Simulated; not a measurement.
Mg₂Cd₃S₅ and its competing phases

Computed with DFT PBE, scalar-relativistic, plane waves, PAW. Settings: cutoff 420 eV, Γ-centred meshes spaced at most about 0.3 Å⁻¹ (2π included), Gaussian smearing. No spin polarisation.

Formation energies are uncorrected and refer to the elements' standard structures at the same level.

All energies are static (0 K, no zero-point motion). The reference form of S is held partly by dispersion forces, which this level lacks.

The competitors are the elements and 16 reference phases of this chemical system (from databases or known types, among them Cd2S, CdS, CdS2, Mg15Cd, Mg2Cd, Mg3Cd, Mg5Cd, Mg7Cd), relaxed at the same level; other known phases may be missing.

The candidate was reached from: Mg and Cd ordered on rock salt sites.

```yaml
crystal:
  lattice:
    - [-1.90806, 2.70138, 9.55502]
    - [1.90806, -2.70138, 9.55502]
    - [1.90806, 2.70138, -9.55502]
  atoms:
    - { symbol: Mg, position: [0.09776, 0.09776, 0.00000] }
    - { symbol: Mg, position: [0.90224, 0.90224, 0.00000] }
    - { symbol: Cd, position: [0.70160, 0.70160, 0.00000] }
    - { symbol: Cd, position: [0.50000, 0.50000, 0.00000] }
    - { symbol: Cd, position: [0.29840, 0.29840, 0.00000] }
    - { symbol: S, position: [0.19413, 0.69413, 0.50000] }
    - { symbol: S, position: [0.60059, 0.10059, 0.50000] }
    - { symbol: S, position: [0.00000, 0.50000, 0.50000] }
    - { symbol: S, position: [0.39941, 0.89941, 0.50000] }
    - { symbol: S, position: [0.80587, 0.30587, 0.50000] }
```

Q: Into what would it decompose?

A: Its formation energy is -0.871 eV/atom. The lowest competing mixture at this composition is this:

| phase | space group | source | share of atoms | ΔE_f (eV/atom) |
| --- | --- | --- | --- | --- |
| CdS | P6_3mc (No. 186) | COD | 0.6000 | -0.660 |
| MgS | Fm-3m (No. 225) | textbook type | 0.4000 | -1.444 |

The mixture lies at -0.974 eV/atom, and the candidate lies 103 meV/atom above it (102 meV/atom from unrounded values). The candidate matches no cell in the subsets of the Crystallography Open Database and the Materials Project at hand. It is metastable at best. Whether it is a true minimum wasn't tested by phonons.
